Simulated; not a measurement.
TiBe (Pm-3m) as a metal

```xyz
2
Lattice="2.8750 0.0000 0.0000 0.0000 2.8750 0.0000 0.0000 0.0000 2.8750" Properties=species:S:1:pos:R:3 pbc="T T T"
Ti    1.4375    1.4375    1.4375
Be    0.0000    0.0000    0.0000
```

Computed, not measured; unless marked otherwise by LDA, all-electron LAPW, scalar-relativistic. k mesh 12×12×12, fine mesh 20×20×20, Fermi-Dirac smearing of 0.050 eV, basis error target 1 meV/atom. The cell was relaxed by PAW under this functional, which moved its volume by -5 % from the database entry's. The structure is one entry of a database and needn't be the stable phase.

Levels and slopes are solved on a 20×20×20 mesh, and each state is taken as quadratic over its cell.

Task: What is the density of states at the Fermi level, and which bare Sommerfeld coefficient follows?

Result: N(E_F) = 0.176 states/eV/atom (both spins), so γ = (π²/3) k_B² N(E_F) = 0.414 mJ/(mol-atom K²) without electron-phonon or spin-fluctuation enhancement.

Task: What Drude plasma energy and σ/τ do the band velocities give?

Result: (ħω_p,α)² = (e²/ε₀VN_k) Σ_nkσ (∂E/∂k_α)² δ(E − E_F) gives ħω_p = (2.28, 2.28, 2.28) eV along x, y, z, and σ/τ = ε₀ω_p² = 1.06×10²⁰ Ω⁻¹m⁻¹s⁻¹ along x. Weighted by the density of states, the mean Fermi speed is 0.338×10⁶ m/s; the surface has an area of 4.08 Å⁻² for each spin direction.

Task: Which bands cross the Fermi level, and what do they carry?

Result: 

```json
{"band": "1", "filled part": "0.99", "N (states/eV/cell)": "0.222", "speed (10⁶ m/s)": "0.309", "5th to 95th percentile": "0.11 to 0.55", "area (Å⁻²)": "2.36", "filling": "nearly full"}
{"band": "2", "filled part": "0.01", "N (states/eV/cell)": "0.129", "speed (10⁶ m/s)": "0.387", "5th to 95th percentile": "0.10 to 0.55", "area (Å⁻²)": "1.72", "filling": "nearly empty"}
```

Task: Map the plane k₃ = 0 of the mesh: how many bands lie under the Fermi level at each point, counted from the least on the plane?

Result: k₁ runs to the right and k₂ upwards, each from −½ to ½ with 0 in the middle (the axes needn't be at right angles):
```
21111111111111111111
11111111111111111111
11111111111111111111
11111111111111111111
01111111111111111111
01111111111111111111
11111111111111111111
11111111111111111111
11111111111111111111
11111111111111111111
11111111111111111111
11111111111111111111
11111111111111111111
01111111111111111111
01111111111111111111
11111111111111111111
11111111111111111111
11111111111111111111
21111111111111111111
22111001111111001112
```

Task: On PAW files the program sums the optical response inside the mesh cells, interband lines and its own Drude term. Where does ε₁ rise through zero (a sharp plasmon if ε₂ is small there), and how much light is reflected?

Result: 

```json
{
 "Fine mesh": "20, 20, 20",
 "Window top": "30 eV",
 "Line width": "0.2 eV",
 "Drude damping": "0.05 eV",
 "ε₁ rises through zero at x": "0.27, 5.7, 7.44, 17.35 eV",
 "ε₂ there x": "73.83, 5.34, 2.18, 0.4",
 "Plasma energy (x, y, z)": "2.287, 2.287, 2.287 eV",
 "Reflectivity at 1 eV, x-polarised": "0.5728",
 "Reflectivity at 2 eV, x-polarised": "0.5955",
 "Reflectivity at 3 eV, x-polarised": "0.6431"
}
```

The plasma energy here is the program's own sum at the run's smearing; it differs from the value above by up to 0 %, through mesh and smearing.

Task: What does PAW give for the same cell?

Result: N(E_F) = 0.176 states/eV/atom and ħω_p,x = 2.28 eV.

Keep in mind: these sums move with the mesh, by several per cent and more for small sheets; frozen-core PAW files fitted under PBE, their cores solved anew for the functional of the run.

Timing: of two timed runs behind this (LDA band structure; inputs of 2 atoms), the shorter took 43 s of wall time and the longer 61 s, on one thread of Intel Xeon Platinum 8488C (Sapphire Rapids). Launch command: `dft run input.yaml --threads 1 --pin off --max-ram 3072MiB --backend cpu --events-out ev --progress --plain --runs-dir out`. The hosts were shared, and the program was a development build.
